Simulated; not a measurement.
A starting guess for TiC:

```yaml
crystal:
  lattice:
    - [5.48320, 0.00000, 0.00000]
    - [-2.74160, 4.74859, 0.00000]
    - [0.00000, 0.00000, 4.42447]
  atoms:
    - { symbol: Ti, position: [0.50000, 0.00000, 0.00000] }
    - { symbol: Ti, position: [0.50000, 0.50000, 0.00000] }
    - { symbol: Ti, position: [0.00000, 0.50000, 0.00000] }
    - { symbol: C, position: [0.00000, 0.00000, 0.00000] }
    - { symbol: C, position: [0.33333, 0.66667, 0.50000] }
    - { symbol: C, position: [0.66667, 0.33333, 0.50000] }
```

What pressure does the unnamed program at the PBE level (PAW) find here?

-28.5 GPa.

Cell and atoms are relaxed under the start's symmetry. What changes?

The volume shrinks by 36.6 % and the energy changes by -1606 meV/atom; space group P6/mmm. Structure at the end of this first relaxation, on a coarse k-mesh:
```yaml
crystal:
  lattice:
    - [5.32538, 0.00000, 0.00000]
    - [-2.66269, 4.61191, 0.00000]
    - [0.00000, 0.00000, 2.97202]
  atoms:
    - { symbol: Ti, position: [0.50000, 0.00000, 0.00000] }
    - { symbol: Ti, position: [0.50000, 0.50000, 0.00000] }
    - { symbol: Ti, position: [0.00000, 0.50000, 0.00000] }
    - { symbol: C, position: [0.00000, 0.00000, 0.00000] }
    - { symbol: C, position: [0.33333, 0.66667, 0.50000] }
    - { symbol: C, position: [0.66667, 0.33333, 0.50000] }
```

The cell is a constructed one: a structure type filled with these elements; neither database checked (COD, Materials Project) lists it. It is not the phase usual at ambient conditions (space group No. 225). The PBE relaxation kept the symmetry of its start; its stability against distortions is not shown here. The run is not spin-polarised.

Potentials: the later of the program's two PAW sets.
